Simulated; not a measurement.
## TiPbO3 (cubic perovskite): scan of one atom of the cell

Relaxed TiPbO3 (cubic perovskite):

```
TiPbO3
1.0
    3.93504     0.00000     0.00000
    0.00000     3.93504     0.00000
    0.00000     0.00000     3.93504
Pb Ti O
1 1 3
Cartesian
  0.00000   0.00000   0.00000
  1.96752   1.96752   1.96752
  0.00000   1.96752   1.96752
  1.96752   1.96752   0.00000
  1.96752   0.00000   1.96752
```

In each cell atom 5 (O, nearest neighbour Ti at 1.968 Å; its periodic images, 3.9 Å or more away, move with it) moves by s·(0.707, 0.707, 0.000) (along Cartesian [110]), the rest being held.

The numbers are results of r2SCAN (plane waves to 500 eV, PAW, scalar-relativistic), not measurements. k mesh 7×7×7 (Γ-centred), Fermi-Dirac smearing 0.05 eV. E stands for the smeared free energy. Compression counts positive. F∥ is the force on the atom along that direction. F⊥ is the part of the force across the line. Spin-orbit coupling is left out, though Pb is heavy. This is a high-temperature form of TiPbO3. TiPbO3 is run without spin polarisation. TiPbO3 was relaxed with its symmetry unable to fall. The zero of ΔE is the undisplaced structure.

```csv
s (Å),ΔE (eV/cell),|F⊥| (eV/Å),F∥ (eV/Å),P (GPa)
-0.200,0.1323,0.694,1.406,1.82
-0.160,0.0827,0.508,1.078,1.17
-0.120,0.0456,0.353,0.780,0.66
-0.080,0.0200,0.221,0.506,0.29
-0.040,0.0050,0.107,0.248,0.07
0.000,0.0000,0.000,0.000,0.00
0.040,0.0050,0.107,-0.248,0.07
0.080,0.0200,0.221,-0.506,0.29
0.120,0.0456,0.353,-0.780,0.66
0.160,0.0827,0.508,-1.078,1.17
0.200,0.1323,0.694,-1.406,1.82
```

What the scan shows:

The energy at s = 0.200 Å comes out as 132.3 meV/cell and the force along the line at s = -0.200 Å is 1.41 eV/Å. The force constant k = d²E/ds² at s = 0 (finite differences) comes out as 6.18 eV/Å². Symmetry of the curve: even: the same for both signs. Shape of the curve: a single well with its minimum at or next to zero displacement. Harmonic estimate at the end of the scan: ½ks² = 123.5 meV/cell against the computed 132.3 meV/cell, so the well is stiffer than harmonic there.

The 11 points together took roughly 4 core-minutes.

(For displaced atoms, the force is minus the slope of the energy, and its curvature is a force constant, which sets phonon frequencies.)
